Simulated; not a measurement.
Relaxed-ion elastic tensor of YSiNO2 in space group P4/mmm (No. 123; Y on 1b, Si on 1c, N on 1d, O on 2f) in GPa (Voigt order), DFT-PBEsol with PAW potentials; density 5.75 g/cm³, 9.42 Å³ per atom.

```
432  161  176  0.0  0.0  0.0
161  432  176  0.0  0.0  0.0
176  176  409  0.0  0.0  0.0
0.0  0.0  0.0  237  0.0  0.0
0.0  0.0  0.0  0.0  237  0.0
0.0  0.0  0.0  0.0  0.0  210
```

Question: Is the crystal mechanically stable?

Answer: Yes: the smallest eigenvalue of C is 210 GPa.

Question: Work out the Voigt, Reuss and Hill averages.

Answer: K_V = 255, K_R = 255, K_H = 255; G_V = 187, G_R = 172, G_H = 180 GPa.

Question: Give Young's modulus, Poisson's ratio, Pugh's ratio and the universal anisotropy index.

Answer: E = 9KG/(3K + G) = 437 GPa; ν = 0.22; K/G = 1.42 (brittle by the Pugh limit of 1.75); A_U = 5G_V/G_R + K_V/K_R − 6 = 0.45.

Question: Estimate the sound speeds and the Debye temperature.

Answer: v_l = √((K + 4G/3)/ρ) = 9280 m/s, v_t = √(G/ρ) = 5590 m/s, mean 6180 m/s; Θ = (h/k)(3n/4πV)^(1/3) v_m = 872 K.

Question: How much does each axis shrink under pressure?

Answer: Linear compressibilities β_i = Σ_j S_ij (j = 1 to 3): x 1.3, y 1.3, z 1.3 per TPa.

The start of the workflow was typed in or built on a structure type; neither database checked (COD, Materials Project) lists it. COD files the formula under space group No. 15, 63, so this cell is another polymorph or a model. Its standing as an ambient phase is unchecked. The cell was relaxed with PBEsol under the symmetry of its start. At this level the phase is dynamically unstable (imaginary phonons). The run is not spin-polarised.

Potentials: the earlier of the program's two PAW sets. The files were generated under PBE; for other functionals the program regenerates the frozen cores, and for LDA and PBEsol the local potential too.
